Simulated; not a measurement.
The relaxed structure here is a generated cell of Bi: the first start was made by placing the elements on the sites of a structure type, and the end was not matched to a known phase here, so it may be hypothetical. Known forms of Bi include space group No. 166.

One stationary structure of Bi. Space group Fd-3m (No. 227), diamond type. These are r2SCAN (plane waves to 500 eV, PAW, scalar-relativistic) values and carry that method's errors.

```xyz
2
Lattice="0.0000 3.6175 3.6175 3.6175 0.0000 3.6175 3.6175 3.6175 0.0000" Properties=species:S:1:pos:R:3 pbc="T T T"
Bi     5.4263     5.4263     5.4263
Bi     3.6175     3.6175     3.6175
```

| Property | Value |
|---|---|
| Volume per atom | 47.34 Å³ |
| Density | 7.33 g/cm³ |
| Band gap | no gap (metallic) |
| Density of states at the Fermi level | about 0.62 states/eV/atom (0.05 eV Fermi–Dirac broadening, 11×11×11 k-mesh) |
| Shortest distances | Bi–Bi 3.13 Å |
| k-mesh | 11×11×11 |

No spin polarisation in the result.

The run could not lose the symmetry of its start: the end is stationary, and may be a saddle point rather than a minimum.

All atoms sit on sites fixed by symmetry, so only the cell could relax.
